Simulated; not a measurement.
A run. Input:

Input:
```yaml
crystal:
  lattice:
    - [2.1495544252, -7.0164755014, 0.0]
    - [2.1495544252, 7.0164755014, 0.0]
    - [0.0, 0.0, 4.5062175298]
  atoms:
    - { symbol: Mg, position: [0.4216492975, 0.5783507025, 0.25] }
    - { symbol: Mg, position: [0.5783507025, 0.4216492975, 0.75] }
    - { symbol: Mg, position: [0.7517644266, 0.2482355734, 0.25] }
    - { symbol: Mg, position: [0.2482355734, 0.7517644266, 0.75] }
    - { symbol: Sn, position: [0.0980767853, 0.9019232147, 0.25] }
    - { symbol: Sn, position: [0.9019232147, 0.0980767853, 0.75] }
kpoints:
  mp_grid: { grid: [10, 10, 9] }
  band_path:
    path:
      - [[0.0, 0.0, 0.0], [-0.5, 0.5, 0.0], [-0.2734638284, 0.7265361716, 0.0]]  # Γ-Y-C_0
      - [[0.2734638284, 0.2734638284, 0.0], [0.0, 0.0, 0.0], [0.0, 0.0, 0.5], [0.2734638284, 0.2734638284, 0.5]]  # Σ_0-Γ-Z-A_0
      - [[-0.2734638284, 0.7265361716, 0.5], [-0.5, 0.5, 0.5], [-0.5, 0.5, 0.0]]  # E_0-T-Y
      - [[0.0, 0.0, 0.0], [0.0, 0.5, 0.0], [0.0, 0.5, 0.5], [0.0, 0.0, 0.5], [-0.5, 0.5, 0.5]]  # Γ-S-R-Z-T
    npoints: 10
basis: { xc_grid: 2 }
hamiltonian:
  xc: pbesol
  pseudopotentials: { kind: paw }
scf:
  n_extra_bands: 12
  convergence: { dr2_threshold: 0.0000000001 }
  occupations: { method: gaussian, width: 0.1 }
checkpoint: { write: metal.run }
output:
  forces: true
  stress: true
  eigenvalues: true
  cutoff_correction: 700 eV
  dos:
    e_range: [-15.0, 12.0]
    de: 0.05
    nscf_kmesh: { grid: [15, 15, 14] }
    projected: { site_lists: { cell: [Mg, Sn] } }
```

Output (shortened):

```
Pseudopotential: Mg, paw, valence charge 10
Pseudopotential: Sn, paw, valence charge 14
Functional definition: PBEsol
Crystal: 6 atoms, lattice volume = 135.928 Å³
Basis set: ecut = 420 eV, 2687 PW (Γ), exchange–correlation on 100×100×64 points (8 copies of the dense FFT grid, shifted against one another)
Bands: 46, of which v1, the nominal top of the filled ones, is band 34 counted from 1 (33 counted from 0)
Symmetry: 8 space group operations
Space group: Cmcm (ITA 63), of the structure as read, at distance tolerance 5.1e-5 Å
k-points: 155 of 900
SCF iter   1: F=—  HF=-19548.653290 eV  |F-HF|=—  |Δ(HF+E_count)|=         —  Δρ=3.08e-3  dr2=8.70e-3  ethr=1.77e-3  ⟨swp⟩=9.5  Hψ=36210  notcnv=0  defer=196
preconditioner: auto → Kerker (q_TF=auto, 2.431 Å⁻¹)
SCF iter   2: F=—  HF=-19548.649811 eV  |F-HF|=—  |Δ(HF+E_count)|=   3.48e-3  Δρ=1.45e-3  dr2=2.73e-3  ethr=1.28e-5  ⟨swp⟩=3.0  Hψ=15358  notcnv=0  defer=238
SCF iter   3: F=—  HF=-19548.649221 eV  |F-HF|=—  |Δ(HF+E_count)|=   5.90e-4  Δρ=4.52e-4  dr2=4.35e-4  ethr=4.01e-6  ⟨swp⟩=2.1  Hψ=11003  notcnv=0  defer=238
SCF iter   4: F=—  HF=-19548.649145 eV  |F-HF|=—  |Δ(HF+E_count)|=   7.62e-5  Δρ=9.05e-5  dr2=1.29e-5  ethr=6.39e-7  ⟨swp⟩=2.0  Hψ=7214  notcnv=0  defer=238
SCF iter   5: F=—  HF=-19548.649081 eV  |F-HF|=—  |Δ(HF+E_count)|=   6.35e-5  Δρ=1.47e-5  dr2=4.35e-7  ethr=1.90e-8  ⟨swp⟩=2.0  Hψ=7225  notcnv=0  defer=238
SCF iter   6: F=—  HF=-19548.649108 eV  |F-HF|=—  |Δ(HF+E_count)|=   2.64e-5  Δρ=3.33e-6  dr2=2.92e-8  ethr=6.40e-10  ⟨swp⟩=2.0  Hψ=8856  notcnv=0  defer=238
SCF iter   7: F=—  HF=-19548.649108 eV  |F-HF|=—  |Δ(HF+E_count)|=   5.93e-9  Δρ=9.78e-7  dr2=1.49e-9  ethr=4.29e-11  ⟨swp⟩=2.0  Hψ=9108  notcnv=0  defer=238
SCF iter   8: F=—  HF=-19548.649108 eV  |F-HF|=—  |Δ(HF+E_count)|=  7.97e-10  Δρ=3.49e-7  dr2=3.09e-10  ethr=2.19e-12  ⟨swp⟩=2.0  Hψ=9034  notcnv=0  defer=238
SCF iter   9: F=-19548.649108 eV  HF=-19548.649108 eV  |F-HF|=1.46e-11  |Δ(HF+E_count)|=  4.00e-11  Δρ=7.20e-8  dr2=1.97e-11  ethr=1.00e-12  ⟨swp⟩=10.1  Hψ=30747  notcnv=0
SCF 1 converged in 9 iterations: F = -19548.649108 eV  dr2 = 1.97e-11
NSCF: frozen V_eff on 114 k-points
NSCF: frozen V_eff on 512 k-points
SCF converged after 9 iterations
Free energy (F): -19548.649108 eV
Harris-Foulkes:  -19548.649108 eV  (|F-HF|=1.46e-11)
Internal energy: -19548.638415 eV  (E = F + TS)
E sigma→0 (E₀):  -19548.643761 eV
Entropy (-TS):   -0.010693 eV (-1.782 meV/atom)
Estimated correction to a cutoff of 700 eV: -0.002380 eV
Fermi energy:    8.282757 eV
--- Per-component energies (eV) ---
  E_band       = -1553.578311
  E_kinetic    = 677.433758
  E_local      = -7973.889516  (includes V_loc(G=0)·N_el)
  E_nonlocal   = 324.200297
  E_hartree    = 3290.057338
  E_xc         = -873.146477
  E_vxc        = -342.637064  (∫ρ·V_xc dr)
  E_paw        = -9256.181469  (= ΣΔE_a)
  E_vpaw       = -818.800378  (= ΣTr[D̂ρ^β])
  E_aug_tail   = -0.000010  (compensation charges beyond the density's cutoff)
  E_ewald      = -5737.917466
  E_core_change = 0.805129  (= ΣΔE_core)
  E_smearing   = -0.010693  (= −TS)
  E_closure    = 0.000000  (closes the sum)
  Σ components = -19548.649108   (vs F -19548.649108, Δ=0.00e0)
  [band-id]    e_kinetic+e_local+e_nonlocal+2·e_hartree+e_vxc+e_vpaw+e_augmentation_tail = -1553.578236   (vs E_band -1553.578311, Δ=7.56e-5)
--- Forces (eV/Å), atoms counted from 1 ---
  atom   1  Mg     0.00000000     0.00107696     0.00000000
  atom   2  Mg     0.00000000    -0.00107696     0.00000000
  atom   3  Mg     0.00000000    -0.00148967     0.00000000
  atom   4  Mg     0.00000000     0.00148967     0.00000000
  atom   5  Sn     0.00000000    -0.00169201     0.00000000
  atom   6  Sn     0.00000000     0.00169201     0.00000000
  max |Σ_I F_I| component: 2.17e-19 eV/Å
--- Stress (GPa, compression-positive) ---
       -0.004744       0.000000       0.000000
        0.000000      -0.001503       0.000000
        0.000000       0.000000      -0.002574
  P = ⅓ Tr σ = -0.0029 GPa (-0.029 kbar)
--- Band table (eV; the first three rows and the last of 155) ---
  k-point 0: bands = ["-67.6893", "-67.6881", "-67.4547", "-67.4519", "-34.6403", "-34.6332", "-34.6319", "-34.6288", "-34.6270", "-34.6240", "-34.4073", "-34.4058", "-34.3970", "-34.3929", "-34.3882", "-34.3844", "-12.8476", "-12.8337", "-12.8247", …
  k-point 1: bands = ["-67.6893", "-67.6882", "-67.4546", "-67.4520", "-34.6402", "-34.6344", "-34.6306", "-34.6288", "-34.6271", "-34.6241", "-34.4068", "-34.4052", "-34.3969", "-34.3930", "-34.3888", "-34.3851", "-12.8474", "-12.8314", "-12.8244", …
  k-point 2: bands = ["-67.6892", "-67.6883", "-67.4544", "-67.4522", "-34.6401", "-34.6360", "-34.6290", "-34.6286", "-34.6272", "-34.6244", "-34.4051", "-34.4034", "-34.3965", "-34.3934", "-34.3904", "-34.3870", "-12.8462", "-12.8254", "-12.8245", …
  k-point 154: bands = ["-67.6888", "-67.6886", "-67.4536", "-67.4531", "-34.6392", "-34.6384", "-34.6281", "-34.6278", "-34.6265", "-34.6256", "-34.3994", "-34.3972", "-34.3961", "-34.3952", "-34.3947", "-34.3933", "-12.8398", "-12.8345", "-12.8207", …
```

Cost: very roughly 3.0 core-minutes on shared cores.

The first step of the workflow began from a Materials Project structure, measured or hypothetical; the Crystallography Open Database copy checked does not list it. COD files the formula under space group No. 225, 227, so this cell is another polymorph or a model. Its standing as an ambient phase is unchecked. The cell was relaxed with PBEsol under the symmetry of its start; of distortions, only those at the zone centre were tested. Scalar-relativistic: spin–orbit coupling is off unless named, which matters more the heavier the elements.

Potentials: the later of the program's two PAW sets.

The program is a plane-wave DFT code.
